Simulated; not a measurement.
A starting guess for BN:

```
CELL_PARAMETERS angstrom
      4.45000     0.00000     0.00000
      0.00000     4.45000     0.00000
      0.00000     0.00000     4.45000
ATOMIC_POSITIONS crystal
  B  0.25000 0.00000 0.50000
  B  0.50000 0.25000 0.00000
  B  0.50000 0.75000 0.00000
  B  0.75000 0.00000 0.50000
  B  0.00000 0.50000 0.75000
  B  0.00000 0.50000 0.25000
  N  0.25000 0.50000 0.00000
  N  0.00000 0.25000 0.50000
  N  0.00000 0.75000 0.50000
  N  0.75000 0.50000 0.00000
  N  0.50000 0.00000 0.75000
  N  0.50000 0.00000 0.25000
```

Task: What pressure does the unnamed program at the r²SCAN level (PAW) find here?

Result: -5.9 GPa.

Task: Cell and atoms are relaxed under the start's symmetry. What changes?

Result: The volume shrinks by 2.0 % and the energy changes by -3 meV/atom; space group Pm-3n. Structure at the end of this first relaxation, on a 6×6×6 k-mesh:
```
CELL_PARAMETERS angstrom
      4.42046     0.00000     0.00000
      0.00000     4.42046     0.00000
      0.00000     0.00000     4.42046
ATOMIC_POSITIONS crystal
  B  0.25000 0.00000 0.50000
  B  0.50000 0.25000 0.00000
  B  0.50000 0.75000 0.00000
  B  0.75000 0.00000 0.50000
  B  0.00000 0.50000 0.75000
  B  0.00000 0.50000 0.25000
  N  0.25000 0.50000 0.00000
  N  0.00000 0.25000 0.50000
  N  0.00000 0.75000 0.50000
  N  0.75000 0.50000 0.00000
  N  0.50000 0.00000 0.75000
  N  0.50000 0.00000 0.25000
```

The start of the workflow was typed in or built on a structure type; neither database checked (COD, Materials Project) lists it. It is none of BN's well-known phases: layered hexagonal (space group No. 194), zinc blende (216) or wurtzite (186). Symmetry was held in the r²SCAN relaxation; whether a distortion lowers the energy is not shown.

Potentials: the later of the program's two PAW sets.
